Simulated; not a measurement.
## CdS: computed property card

CdS:
```
CELL_PARAMETERS angstrom
     -1.92958     1.92958     2.72333
      1.92958    -1.92958     2.72333
      1.92958     1.92958    -2.72333
ATOMIC_POSITIONS crystal
  Cd 0.00000 0.00000 0.00000
  S  0.50000 0.50000 0.00000
```

Space group I4/mmm (No. 139), nearly rock salt; conventional cell a = b = 3.859 Å, c = 5.447 Å, α = β = γ = 90.00°.

Method: the unnamed program at the HSE06 level (PAW). Structure relaxed to zero pressure with the same functional. Other levels are named where they apply.

### Cell and energy

```
Item                 Result
---------------  ----------
Volume per atom    20.28 Å³
Density          5.92 g/cm³
```

### Electronic structure

```
Item                                                                                                                            Value
----------------------------------------  -------------------------------------------------------------------------------------------
Band gap                                                                                                           1.23 eV (indirect)
Valence-band maximum                      off the standard path, at k = (0.000, 0.429, -0.286) in fractions of the reciprocal vectors
Conduction-band minimum                                                                                                          at M
Smallest direct gap on the standard path                                                                                      2.77 eV
Gap with spin–orbit coupling                                           1.22 eV (at the special points and the edges found without it)
```

### Mechanics

```
Property                              Result
----------------------------------  --------
Bulk modulus (Birch–Murnaghan fit)  80.8 GPa
Pressure derivative B′                   4.6
```

### Charges

```
Quantity                    Result
-------------  -------------------
Bader charges  Cd +1.04, S -1.04 e
```

The first step of the workflow began from a Materials Project structure, measured or hypothetical; the Crystallography Open Database copy checked does not list it. It is not the phase usual at ambient conditions (space group No. 186, 216). The cell lies within 0.08 Å of space group Fm-3m (rock salt), so the lower symmetry may be a remainder of the relaxation. The cell was relaxed with HSE06 under the symmetry of its start; its stability against distortions is not shown here. The hybrid was solved on a coarse mesh, the path and, where they were found, the r²SCAN edge points; its band edges are the extreme levels among these. Scalar-relativistic: spin–orbit coupling is off unless named, which matters more the heavier the elements.

Potentials: the later of the program's two PAW sets.
